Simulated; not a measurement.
**Question.** Monolayer Y (flat triangular-type, P6/mmm in the vacuum cell, 1 atoms) is relaxed with DFT-PBE with PAW potentials. What in-plane lattice constant results?

**Answer.** a = 3.434 Å.

Electronic character: metallic. Work function: 3.59 eV. Magnetic order: ferromagnetic. Net moment: 1.18 μB per atom.

The layer was typed in or built on a layer type; whether it exists free-standing was not checked. It is flat by the symmetry kept. The PBE relaxation kept the symmetry of its start; its stability against distortions is not shown here. Magnetic state: ferromagnetic, chosen from 2 collinear starts compared on coarse meshes (ties went to the first, and starts can fall back to one state), not a proven ground state.

Potentials: the later of the program's two PAW sets.
